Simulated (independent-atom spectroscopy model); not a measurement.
**X-ray reflectivity of Si₃N₄ / MgF₂ / InP**

Calculated: specular X-ray reflectivity by Parratt recursion with Névot-Croce roughness and Henke factors; no beam divergence or background; θ is the grazing angle of incidence, not 2θ. Photon energy 17479.3 eV; layers from the top.

| layer | density (g/cm³) | thickness (nm) | roughness of its top (nm) |
| --- | --- | --- | --- |
| Si₃N₄ | 2.92 | 14.3 | 0.38 |
| MgF₂ | 3.01 | 50.8 | 0.73 |
| InP | 4.81 | substrate | 0.83 |

(θ (°), log₁₀ R): (0.060, 0.00), (0.070, 0.00), (0.080, 0.00), (0.090, 0.00), (0.100, 0.00), (0.110, -0.01), (0.120, -0.04), (0.130, -0.08), (0.140, -1.20), (0.150, -0.82), (0.160, -2.10), (0.170, -1.22), (0.180, -2.53), (0.190, -1.61), (0.200, -1.93), (0.210, -2.35), (0.220, -1.88), (0.230, -2.64), (0.240, -2.31), (0.250, -2.22), (0.260, -3.07), (0.270, -2.45), (0.280, -2.54), (0.290, -3.24), (0.300, -2.63), (0.310, -2.83), (0.320, -3.35), (0.330, -2.81), (0.340, -3.06), (0.350, -3.45), (0.360, -2.98), (0.370, -3.26), (0.380, -3.57), (0.390, -3.15), (0.400, -3.43), (0.410, -3.70), (0.420, -3.32), (0.430, -3.58), (0.440, -3.84), (0.450, -3.47)

The reflectivity stays below one half from 0.14° on. Away from its ends the grid shows 12 minima deeper than 0.02 in log₁₀ R, and log₁₀ R is -3.5 at 0.45°. Above the critical angle this step would barely resolve the fastest fringes.
